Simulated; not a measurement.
LuTe3: balancing the decomposition

Level of theory: DFT PBE, scalar-relativistic, plane waves, PAW. All cells share a 420 eV cutoff and Γ-centred k meshes spaced at most about 0.3 Å⁻¹ (about 0.25 or finer for metals, 2π included). No spin polarisation.

Energies over the elements count from the elements' standard structures at the same level, with no fitted energy shifts.

These are static total energies at zero pressure. Spin–orbit coupling, which can matter for Te, is left out. In LuTe3 Pm-3m an odd number of electrons in the primitive cell allows no gap without spin; a larger cell or a magnetic state could open one. The reference form of Te is held partly by dispersion forces, which this level lacks.

A trial structure of LuTe3 (reached from: random cell; relaxed: space group Pm-3m (No. 221), a = 5.782 Å) has a formation energy of -0.246 eV/atom. At its composition the lowest mixture among the elements and 6 reference phases computed alike (others may be missing) consists of these:

```tsv
phase	source	ΔE_f (eV/atom)
Te (solid)	element	0.000
Lu2Te3 (Fddd)	Materials Project	-1.314
```

Question: Write the balanced decomposition and find its energy per atom, per formula unit and per mole of formula units.

Answer: Balancing Lu and Te gives 2 LuTe3 → 3 Te + Lu2Te3. The left side holds 8 atoms, and the products take 3/8 (Te) and 5/8 (Lu2Te3) of them. The mixture therefore lies at 3/8 × (0.000) + 5/8 × (-1.314) = -0.821 eV/atom. The reaction energy is -0.821 − (-0.246) = -0.575 eV/atom. Times 4 atoms that is -2.300 eV per LuTe3, and times 96.485 it is -222 kJ per mole of LuTe3. Decomposition is downhill, so the trial structure is unstable against this mixture.
